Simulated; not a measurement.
## ZnS with Sn replacing Zn: gradients before and after relaxing the atoms

Start: a supercell of ZnS (wurtzite type, P6_3mc) built from a structure deposited in the COD, with all atoms left at the host's positions.

```cif
data_Zn15SnS16
_symmetry_space_group_name_H-M 'P3m1'
_symmetry_Int_Tables_number 156
_cell_length_a 7.6220
_cell_length_b 7.6220
_cell_length_c 12.4680
_cell_angle_alpha 90.000
_cell_angle_beta 90.000
_cell_angle_gamma 120.000
loop_
_atom_site_label
_atom_site_type_symbol
_atom_site_symmetry_multiplicity
_atom_site_Wyckoff_symbol
_atom_site_fract_x
_atom_site_fract_y
_atom_site_fract_z
Sn Sn 1 a 0.0000 0.0000 0.0000
Zn2 Zn 1 a 0.0000 0.0000 0.5000
Zn3 Zn 3 d 0.0000 0.5000 0.0000
Zn4 Zn 3 d 0.0000 0.5000 0.5000
Zn9 Zn 3 d 0.1667 0.8333 0.2500
Zn10 Zn 3 d 0.1667 0.8333 0.7500
Zn15 Zn 1 c 0.6667 0.3333 0.2500
Zn16 Zn 1 c 0.6667 0.3333 0.7500
S17 S 1 a 0.0000 0.0000 0.1925
S18 S 1 a 0.0000 0.0000 0.6925
S19 S 3 d 0.0000 0.5000 0.1925
S20 S 3 d 0.0000 0.5000 0.6925
S25 S 3 d 0.1667 0.8333 0.4425
S26 S 3 d 0.1667 0.8333 0.9425
S31 S 1 c 0.6667 0.3333 0.4425
S32 S 1 c 0.6667 0.3333 0.9425
```

One atom of each set is listed.

Method: Kohn–Sham DFT, PBE, plane waves and PAW, scalar-relativistic, 420 eV cutoff, Γ-centred 3×3×2 k-points, Fermi–Dirac smearing 0.01 eV.

The largest force at the start is 3.6 eV/Å. Relaxing the ions at fixed cell moves them by 0.682 Å at most (atom 17, S) and 0.171 Å rms.

```
site  moved (Å)                   first shell before                    first shell after  V_zz before (10²¹ V/m²)  η before
  Sn      0.294                   4 S at 2.31–2.40 Å                   4 S at 2.63–2.79 Å                     6.67      0.00
 Zn2      0.140                   4 S at 2.31–2.40 Å                   4 S at 2.33–2.40 Å                     2.08      0.00
 Zn4      0.063                   4 S at 2.31–2.40 Å                   4 S at 2.30–2.33 Å                     1.89      0.04
 Zn9      0.149                   4 S at 2.31–2.40 Å                   4 S at 2.29–2.33 Å                     1.26      0.56
Zn10      0.112                   4 S at 2.31–2.40 Å                        4 S at 2.32 Å                     2.72      0.04
Zn15      0.014                   4 S at 2.31–2.40 Å                   4 S at 2.33–2.34 Å                     1.49      0.00
Zn16      0.072                   4 S at 2.31–2.40 Å                   4 S at 2.32–2.33 Å                     1.92      0.00
 S17      0.682       3 Zn at 2.31 Å, 1 Sn at 2.40 Å  3 Zn at 2.29 Å; also 1 Sn at 2.79 Å                     1.14      0.00
 S18      0.138                  4 Zn at 2.31–2.40 Å                  4 Zn at 2.32–2.40 Å                    -0.43      0.00
 S19      0.071                  4 Zn at 2.31–2.40 Å                  4 Zn at 2.33–2.34 Å                     0.52      0.81
 S20      0.061                  4 Zn at 2.31–2.40 Å                  4 Zn at 2.30–2.32 Å                    -0.65      0.68
 S25      0.081                  4 Zn at 2.31–2.40 Å                  4 Zn at 2.30–2.33 Å                    -0.26      0.23
 S26      0.239  3 Zn at 2.31–2.40 Å, 1 Sn at 2.31 Å  3 Zn at 2.31–2.32 Å, 1 Sn at 2.63 Å                     2.03      0.56
 S31      0.087                  4 Zn at 2.31–2.40 Å                       4 Zn at 2.33 Å                    -0.39      0.00
```

(1) How do the gradients change?

## Answers

(1) 

| site | V_zz after | η after | change of V_zz |
| --- | --- | --- | --- |
| Sn | -5.81 | 0.00 | -12.48 |
| Zn2 | 1.94 | 0.00 | -0.14 |
| Zn4 | -0.30 | 0.55 | -2.19 |
| Zn9 | -1.84 | 0.03 | – |
| Zn10 | 1.70 | 0.20 | -1.02 |
| Zn15 | -0.27 | 0.00 | -1.76 |
| Zn16 | -0.31 | 0.00 | -2.23 |
| S17 | -8.97 | 0.00 | -10.11 |
| S18 | -1.30 | 0.00 | -0.87 |
| S19 | 1.04 | 0.44 | – |
| S20 | -0.81 | 0.01 | -0.16 |
| S25 | -2.02 | 0.01 | -1.76 |
| S26 | -2.26 | 0.08 | -4.29 |
| S31 | 0.79 | 0.00 | +1.18 |

The largest change of V_zz along a kept axis is on Sn, from 6.67 to -5.81. Small gradients that grow severalfold: S18 (-0.43 to -1.30), S25 (-0.26 to -2.02). In per cent, |V_zz| changes by -37 to -7 on Zn (all sites that start above 2, bar those whose gradient vanishes or changes sign or whose main axis turns by over 40°). Where |V_zz| stays above 0.1 and the axes keep their order, η moves most on S20, from 0.68 to 0.01. V_zz changes sign on Sn (same axis), S26 (same axis), Zn16 (same axis), Zn4 (axis turned by 33°), Zn15 (same axis), S17 (same axis), S31 (same axis). On Zn9, S19 the largest principal value lies along another axis in the second run, so the two V_zz can't be compared directly. The table leaves out 2 of the 16 sites, with |V_zz| up to 1.40; their tensors move by 1.52 at most along any direction. The statements above cover all sites. The electronic state changes along with the positions (a gap opens), so the changes aren't those of geometry alone. The host's own positions weren't relaxed first, so part of the change far from the defect can be the host's relaxation.

The defect repeats with the cell of 32 atoms, so it feels its images: sites between two images don't show the values beside a lone defect, and zeros or small values of η there can come from the images' arrangement. S and Zn carry a gradient in the pure host already, so the values there aren't the defect's effect alone. Without spin–orbit coupling (the program notes it for Sn) the gradients can shift by some per cent, and by up to a factor of two, as the program warns.
Before: The run isn't spin-polarised, and a state with spin may lie lower. The defect cell has no gap above 0.1 eV on its mesh, so the values can hang on the smearing and the k-mesh. The cell keeps the host's lattice, where the PBE pressure is 6 GPa. The neighbours have not yet relaxed around the defect (largest force 3.6 eV/Å), so the values at and beside it are those of a strained start, not of the defect in a real crystal.
After: The relaxation keeps the site symmetry 3m of the start, so the impurity can move only along its axis; a start off the site could end lower.

Of two timed runs behind this (inputs of 32 atoms), the shorter needed 3.1 min of wall time and the longer 10 min, on one thread of Arm Neoverse V1. Launch command: `dft run input.yaml --threads 1 --pin off --max-ram 3072MiB --backend cpu --events-out ev --progress --plain --runs-dir out`. The machines were shared, so the times are rough. The program was a development build.
